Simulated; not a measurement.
Task: Band gap from PBE minus that from r²SCAN (eV), each on its own relaxed cell (plane waves, PAW; no spin–orbit coupling, no Hubbard U), over 22 phases of the class «nitrides»: what sign and size do you expect?

Result: Mean -0.49 eV, median -0.43 eV, mean absolute 0.49 eV; eight in ten lie between -0.79 and -0.29 eV, and 0 % are above zero.

Some cases that may be named, with their rank among the 22 from the lowest: AlN, rock salt -1.09 eV (rank 1); AlN, wurtzite -0.85 eV (rank 2); LiMgBN2, I-4m2 (Li on 2d, Mg on 2c, B on 2b, N on 4e) -0.35 eV (rank 17); Ca6Sb2PN, Fm-3m (Ca on 24e, Sb on 8c, P on 4a, N on 4b) -0.34 eV (rank 18); LaN, Pnma (La on 4c, N on 4c) -0.05 eV (rank 22).

The phases are those computed here (of each formula those with measured values and the lowest at some level), not a balanced benchmark, and neither functional is the truth. Pairs that end in unlike spin orders or unlike minima (c/a over 6 % apart, 30 % for weakly bound crystals), magnets with 4f shells, solids of gases and phases set aside for tests are left out.

5 are weakly bound layers, chains or molecules.

Typed or built starts, not in the databases checked: Ca6Sb2PN, Fm-3m (Ca on 24e, Sb on 8c, P on 4a, N on 4b); LaN, Pnma (La on 4c, N on 4c). Not the usual ambient phase: AlN, rock salt. Standing as an ambient phase not checked: LiMgBN2, I-4m2 (Li on 2d, Mg on 2c, B on 2b, N on 4e). Perhaps ordered models of mixed-site phases: LiMgBN2, I-4m2 (Li on 2d, Mg on 2c, B on 2b, N on 4e). All cells were relaxed under the symmetry of their starts (and spin orders); stability against distortions was not tested throughout. Spin–orbit coupling is left out wherever it is not named.

Potentials: the later of the program's two PAW sets.

The program is a plane-wave DFT code.
